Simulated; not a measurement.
Given:

PbI$_{2}$:
```
PbI2
1.0
    4.59404     0.00000     0.00000
   -2.29702     3.97855     0.00000
    0.00000     0.00000     7.12778
Pb I
1 2
Direct
  0.00000   0.00000   0.00000
  0.33333   0.66667   0.26242
  0.66667   0.33333   0.73758
```

This is the r²SCAN+D4-relaxed structure.

**Question.** All from DFT-r²SCAN+D4 with PAW potentials, unless another level is named. Give the highest zone-centre frequency (without LO–TO term).

**Answer.** 112 cm^-1.

**Question.** What about the Hill bulk and shear moduli?

**Answer.** 12.1 and 6.2 GPa.

Space group P-3m1 (CdI2 type). The cell was relaxed with r²SCAN+D4 under the symmetry of its start; of distortions, only those at the zone centre were tested. Spin–orbit coupling is left out wherever it is not named.

Potentials: the later of the program's two PAW sets.
